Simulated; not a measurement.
BeCo:
```
CELL_PARAMETERS angstrom
      2.56609     0.00000     0.00000
      0.00000     2.56609     0.00000
      0.00000     0.00000     2.56609
ATOMIC_POSITIONS crystal
  Be 0.00000 0.00000 0.00000
  Co 0.50000 0.50000 0.50000
```
The run started spin-polarised and ended ferromagnetic, with a final moment of -0.40 μB per cell, so ↓ is the majority spin.

Relaxed with PBEsol. Special points in fractions of this cell's reciprocal vectors: Γ (0.000, 0.000, 0.000); X (0.000, 0.500, 0.000); M (0.500, 0.500, 0.000); R (0.500, 0.500, 0.500).

### Question
List the band energies nearest the Fermi level at these points for DFT-PBEsol with PAW potentials.

### Answer
In eV from the Fermi level; about four levels below and three above (degenerate sets whole), none deeper than 8.9 eV; points with the same levels are listed once.

```
k                            below                     above
---  -----------------------------  ------------------------
Γ ↑                    -2.70 -2.70            0.23 0.23 0.23
X ↑        -4.24 -2.16 -1.10 -1.10     0.34 1.65 12.83 12.83
M ↑        -1.41 -1.41 -0.58 -0.58            0.88 6.77 7.63
R ↑              -3.95 -3.95 -3.95  0.93 0.93 6.83 6.83 6.83
Γ ↓  -2.99 -2.99 -0.25 -0.25 -0.25            7.85 7.85 7.85
X ↓        -2.48 -1.51 -1.51 -0.14          1.31 12.80 12.80
M ↓        -1.40 -1.40 -1.03 -1.03            0.48 6.58 7.41
R ↓              -4.19 -4.19 -4.19  0.53 0.53 6.78 6.78 6.78
```

Space group Pm-3m (CsCl type). The workflow started from a Materials Project entry (that database holds measured and hypothetical structures alike); the Crystallography Open Database files this formula in space group No. 221, but the cells were not matched. Its standing as an ambient phase is unchecked. The PBEsol relaxation kept the symmetry of its start; its stability against distortions is not shown here. The final state is ferromagnetic, the only order run, not a proven ground state. The cell computed holds one magnetic atom, so no antiferromagnetic order was within reach.

Potentials: the later of the program's two PAW sets.
